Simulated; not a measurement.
A geometry of BaF2 away from equilibrium: step 10 of the relaxation of a randomly generated symmetric cell of BaF2 (space group No. 164). Calculation: PBE (plane waves to 420 eV, PAW, scalar-relativistic). Γ-centred k-mesh 6×6×8 on the run's cell (coarser than for final values), Fermi–Dirac smearing 0.05 eV.

```
CELL_PARAMETERS angstrom
      4.19737     0.00000     0.00000
     -2.09868     3.63503     0.00000
      0.00000     0.00000     3.56650
ATOMIC_POSITIONS crystal
  Ba 0.00000 0.00000 0.50000
  F  0.33333 0.66667 0.22626
  F  0.66667 0.33333 0.77374
```

**Question.** Which atoms carry the largest force, and which way does it point?

**Answer.** No atom: all forces are below 0.005 eV/Å; only the cell is out of equilibrium.

**Question.** What is the pressure?

**Answer.** +2.4 GPa, compression positive.

**Question.** How far above the relaxed end point is this geometry?

**Answer.** 0.10 eV/atom; the path ends in P-3m1 (No. 164) (CdI2 type).

No spin polarisation in the result. Without a van der Waals term the distances between weakly bound units are poorly fixed.

The run could not lose the symmetry of its start: the end is stationary, and may be a saddle point rather than a minimum.

The end of the path is a generated cell of BaF2: the first start was made by a random draw of sites in a space group, and the end was not matched to a known phase here, so it may be hypothetical. Known forms of BaF2 include space group No. 225.
